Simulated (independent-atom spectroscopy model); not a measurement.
## Electron backscattering and penetration of NdTiGe

Material: NdTiGe, density 6.643 g/cm³ (from a cell in the Crystallography Open Database). Monte Carlo simulation with 6000 electron tracks, free-atom Dirac elastic cross sections and the Joy-Luo stopping power; no straggling, secondaries or channelling.

Input settings:

```yaml
task: "sem"
elements: ["Nd", "Ti", "Ge"]
counts: [1, 1, 1]
density: 6.643   # g/cm^3
beam_energy: [3, 20, 25]   # keV
tilt: 45   # deg
```

Beam tilt 45° from the normal.

```tsv
beam (keV)	backscatter coefficient	mean exit energy / beam energy	depth holding 99 % of tracks (nm)	median deposition depth (nm)	radius holding 90 % of exits (nm)
3	0.45	0.73	71	19	41
20	0.48	0.77	1400	380	770
25	0.48	0.77	1900	550	1100
```

Run: 1.8 s of CPU time on 1 thread of Intel(R) Xeon(R) Processor @ 2.60GHz (shared host), peak memory 0.87 GiB.
